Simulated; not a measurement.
# A decomposition energy, worked out: AlO2

Computed with DFT PBE, scalar-relativistic, plane waves, PAW. Settings: cutoff 420 eV, Γ-centred meshes spaced at most about 0.3 Å⁻¹, and about 0.25 Å⁻¹ or finer for metals (2π included), Gaussian smearing. Spin is collinear in cells that carry moments; the others ran without spin or lost their moments.

The zero of energy is the elements' standard structures at the same level (O₂ as a molecule); no fitted shifts are applied.

Temperature and zero-point effects are left out. Weakly bound directions are ill-defined at this level, which has no dispersion term (AlO2 R-3m). The magnetic state reached may not be the lowest.

A trial structure of AlO2 (reached from: Rb2O type (R-3m); relaxed: space group R-3m (No. 166), a = 2.928 Å, c = 13.895 Å) has a formation energy of -1.992 eV/atom. At its composition the lowest mixture among the elements and 4 reference phases computed alike (known compounds that weren't computed, and may change it: AlO) consists of these:

| phase | source | ΔE_f (eV/atom) |
| --- | --- | --- |
| O2 (gas) | element | 0.000 |
| Al2O3 (R-3c) | Materials Project | -2.978 |

Question: Write the balanced decomposition and find its energy per atom, per formula unit and per mole of formula units.

Answer: Balancing Al and O gives 4 AlO2 → O2 + 2 Al2O3. The left side holds 12 atoms, and the products take 2/12 (O2) and 10/12 (Al2O3) of them. The mixture therefore lies at 2/12 × (0.000) + 10/12 × (-2.978) = -2.482 eV/atom. The reaction energy is -2.482 − (-1.992) = -0.490 eV/atom. Times 3 atoms that is -1.470 eV per AlO2, and times 96.485 it is -142 kJ per mole of AlO2. Decomposition is downhill, so the trial structure is unstable against this mixture. Entropy of the gas would favour the products further at finite temperature.
